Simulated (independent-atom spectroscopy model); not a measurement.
Line intensities are computed for a thin foil, without absorption or detector efficiency. Only a fixed set of main lines is modelled (Kα, Kβ; from Sc Lℓ, Lη, Lα, Lβ1-4,6,15, Lγ1-3; from Gd Mα and Mβ, which are rough), and Siegbahn partners within 80 eV are merged at their weighted mean. Lines under 0.5 % are left out. Conditions: 300 keV beam, spectrum up to 10 keV.

Question: Every element of the compound shows at least one peak. Which elements are present, and in what ratio?

| energy (keV) | relative intensity |
| --- | --- |
| 1.037 | 4.7 |
| 1.068 | 1.8 |
| 1.188 | 96.2 |
| 1.219 | 40.7 |
| 1.254 | 36.7 |
| 1.291 | 5.3 |
| 1.686 | 3.9 |
| 1.762 | 1.5 |
| 1.922 | 100.0 |
| 1.996 | 42.7 |
| 2.035 | 0.61 |
| 2.068 | 6.4 |
| 2.078 | 0.51 |
| 2.347 | 0.87 |
| 9.876 | 86.5 |

In this model the signal per atom, relative to the largest, is 0.962 for the peak at 1.188, 0.734 for the peak at 1.254, 1.00 for the peak at 1.922.

Answer: Y₂MgGe₂. Assignments: 1.037 Ge Lℓ, 1.068 Ge Lη, 1.188 Ge Lα1,2, 1.219 Ge Lβ1, 1.254 Mg Kα1,2, 1.291 Ge Lβ3,4, 1.686 Y Lℓ, 1.762 Y Lη, 1.922 Y Lα1,2, 1.996 Y Lβ1, 2.035 Y Lβ6, 2.068 Y Lβ3,4, 2.078 Y Lβ2,15, 2.347 Y Lγ2,3, 9.876 Ge Kα1,2. Intensity over signal per atom gives Ge 96.2/0.962 ≈ 100, Mg 36.7/0.734 ≈ 50, Y 100.0/1.00 ≈ 100, in the ratio 2 : 1 : 2.
